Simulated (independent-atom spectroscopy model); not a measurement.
# Angle-resolved photoemission from 4.3 nm In₂O₃ on SrTiO₃

Simulated: angle-resolved photoelectron peak ratio of a uniform film on a substrate, with effective attenuation lengths from TPP-2M inelastic mean free paths (nominal band gaps) corrected for elastic scattering by the single-scattering albedo, Dirac-Hartree-Slater cross sections, magic-angle geometry in the dipole approximation. Angles are from the surface normal. Film In₂O₃ (6.49 g/cm³) on SrTiO₃ (5.12 g/cm³), photon energy 1486.7 eV, peaks In 3d5/2 (film) and Ti 2p3/2 (substrate).

Attenuation lengths: 1.60 nm for the film peak in the film, 1.58 nm for the substrate peak in the film and 1.69 nm in the substrate.

The ratio is R = R∞·[1 − exp(−d/(L_f cos θ))]/exp(−d/(L_s cos θ)), with L_f and L_s the first two lengths and R∞ = 4.062 the ratio of the bulk signals, which holds the third.

```csv
emission angle (°),film/substrate ratio
0,57.3
10,59.9
20,69.0
30,89.3
40,137
45,185
50,274
```
